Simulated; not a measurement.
A sheet of Ge₃H (diamond (111) sheet of 3 bilayers, P-3m1 in the vacuum cell, 8 atoms) under equal strain ε along x and y, atoms relaxed, PBE in a plane-wave PAW code. Strained cells keep size and symmetry, so buckling is not allowed; words on stability below refer to the unstrained layer.

```json
[
 {"ε (%)": "-4", "tension xx (N/m)": "-7.65"},
 {"ε (%)": "-2", "tension xx (N/m)": "-3.48"},
 {"ε (%)": "0", "tension xx (N/m)": "0.00"},
 {"ε (%)": "2", "tension xx (N/m)": "?"},
 {"ε (%)": "4", "tension xx (N/m)": "5.06"}
]
```

Q: Fit the shown tensions and predict the withheld one.

A: A parabola gives σ = 0.01 + 158.8ε + (-814)ε² N/m, whose slope estimates C11 + C12. At ε = 0.02 that is 2.86 N/m. The run itself gave 2.87 N/m.

The layer was typed in or built on a layer type; whether it exists free-standing was not checked. The PBE relaxation kept the symmetry of its start; whether a distortion lowers the energy is not shown.

Potentials: the later of the program's two PAW sets.
